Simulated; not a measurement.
**Question.** Each is relaxed and computed with r²SCAN in a plane-wave PAW code. Which is the only metal?
(A) SrTiO3, I4/mcm (Sr on 4b, Ti on 4c, O on 8h, O on 4a)
(B) SiO2, R-3m (Si on 3a, O on 6c)
(C) Sr3BiN, anti-perovskite
(D) SrSi, Cmcm (Sr on 4c, Si on 4c)

**Answer.** D, SrSi, Cmcm (Sr on 4c, Si on 4c). SrSi: metal; SiO2: gap 7.33 eV (indirect); SrTiO3: gap 2.31 eV (direct); Sr3BiN: gap 0.60 eV (direct). Not the usual ambient phase: SiO2, R-3m (Si on 3a, O on 6c); SrTiO3, I4/mcm (Sr on 4b, Ti on 4c, O on 8h, O on 4a). Standing as an ambient phase not checked: SrSi, Cmcm (Sr on 4c, Si on 4c); Sr3BiN, anti-perovskite. Weakly bound layers, chains or molecules computed without a dispersion correction, so cells and soft constants are ill determined: SiO2, R-3m (Si on 3a, O on 6c). All cells were relaxed under the symmetry of their starts (and spin orders); stability against distortions was not tested throughout. Rows with no word on spin ran without spin polarisation. Scalar-relativistic: spin–orbit coupling is off unless named, which matters more the heavier the elements.

Potentials: the later of the program's two PAW sets.
